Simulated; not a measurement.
In DFT-r²SCAN with PAW potentials, EuPb3 in the Cu3Au type structure (Pm-3m) relaxes to a = 4.929 Å. Pb has 12 nearest neighbours from 3.49 Å (cuboctahedral). Its formation energy from the elements is -0.48 eV/atom, with no fitted shifts.

Electronic character: metallic (no gap). The magnetic state found is antiferromagnetic.

The first step of the workflow began from a Materials Project structure, measured or hypothetical; the Crystallography Open Database files this formula in space group No. 221, but the cells were not matched. Its standing as an ambient phase is unchecked. Symmetry was held in the r²SCAN relaxation, as lowered by the spin order; its stability against distortions is not shown here. Spin order of the final state: antiferromagnetic, chosen from 3 collinear starts compared on coarse meshes (ties went to the first, and starts can fall back to one state), not a proven ground state. The 4f shell is in the valence, and the state reached may lie above the lowest one. Other orbital occupations within this spin state were not tried. No Hubbard U is applied. The references are the lowest solids computed at this level, not always the standard phases. Spin–orbit coupling is left out wherever it is not named.

Potentials: the later of the program's two PAW sets.
